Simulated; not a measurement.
CaSnSe and its competing phases

Method: DFT PBE, scalar-relativistic, plane waves, PAW. All cells share a 420 eV cutoff and Γ-centred k meshes spaced at most about 0.3 Å⁻¹ (about 0.25 or finer for metals, 2π included). No spin polarisation.

The zero of energy is the elements' standard structures at the same level; no fitted shifts are applied. The references include grey tin.

These are static total energies at zero pressure. The reference form of Se is held partly by dispersion forces, which this level lacks.

The competitors are the elements and 7 reference phases of this chemical system (from databases or known types: Ca2Sn, Ca3Sn, CaSe, CaSn, CaSn3, SnSe, SnSe2), relaxed at the same level; some compounds that the Crystallography Open Database lists (Ca31Sn20) aren't among them, so the margin is a lower bound.

The candidate was reached from: 5-connected net, two elements alternating, guests in its cages.

```xyz
6
Lattice="5.1940 0.0000 0.0000 -2.5970 4.4981 0.0000 0.0000 0.0000 6.9870" Properties=species:S:1:pos:R:3 pbc="T T T"
Ca    0.0000    0.0000    0.0000
Ca    0.0000    0.0000    3.4935
Sn    0.0000    2.9987    1.7467
Sn    2.5970    1.4994    5.2402
Se    2.5970    1.4994    1.7467
Se    0.0000    2.9987    5.2402
```

Problem. Is it stable, and against what?

Solution. Not stable. Its formation energy is -0.458 eV/atom. The lowest competing mixture at this composition is this:

| phase | space group | source | share of atoms | ΔE_f (eV/atom) |
| --- | --- | --- | --- | --- |
| Sn | - | element | 0.3333 | 0.000 |
| CaSe | Fm-3m (No. 225) | textbook type | 0.6667 | -2.031 |

The mixture lies at -1.354 eV/atom, and the candidate lies at least 0.90 eV/atom above it. The candidate matches no cell in the subsets of the Crystallography Open Database and the Materials Project at hand. A phase this far over the hull is unlikely to be made.
